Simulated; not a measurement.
This GeBr₂ structure is the end of a relaxation. The cell was found from a structure generator's guess, not taken from experiment.

The calculation used an electronic-structure code, DFT PBE+D3(BJ), scalar-relativistic, plane waves, PAW. Cutoff 420 eV, Γ-centred mesh, Gaussian smearing, no spin polarisation.

```
CELL_PARAMETERS angstrom
2.00005 1.15473 6.40767
-2.00005 1.15473 6.40767
0.00000 -2.30946 6.40767
ATOMIC_POSITIONS crystal
Ge 0.00000 0.00000 0.00000
Br 0.24909 0.24909 0.24909
Br 0.75091 0.75091 0.75091
```

Energies over the elements count from the elements' standard structures at the same level, with no fitted energy shifts. The references include crystalline Br.

(1) What space group does it have?

(2) What is its formation energy per atom?

(3) Is it a metal?

## Answers

(1) R-3m (No. 166), the cadmium chloride type. Conventional cell: a = 4.000 Å, c = 19.223 Å. Ge has 6 Br at 2.82 Å; Br has 3 Ge at 2.82 Å.

(2) −0.574 eV/atom. Whether it is stable depends on the other phases of the system, which aren't compared here.

(3) No, the gap on the 8×8×2 mesh is 2.18 eV.

The last run used an 8×8×2 mesh (in the run's order of axes) for its 6-atom cell and Gaussian smearing of 0.02 eV. The end has C2/m (No. 12) at a tolerance of 0.01 Å; the cell shown is made exact in the group found at 0.02 Å. Kohn–Sham gaps at this level usually fall short of measured ones. 

Wall time of the runs with 6 atoms in the input, where recorded: PBE+D3(BJ) single point, 2.3 s; PBE+D3(BJ) cell relaxation, 42 s. They ran on 4 threads of Arm Neoverse V2. Launch command: `dft run input.yaml --threads 4 --pin off --max-ram 8192MiB --backend cpu --events-out ev --progress --plain --runs-dir out`. Each time covers all that its run computed. The hosts were shared, so the times are rough. The program was a development build.
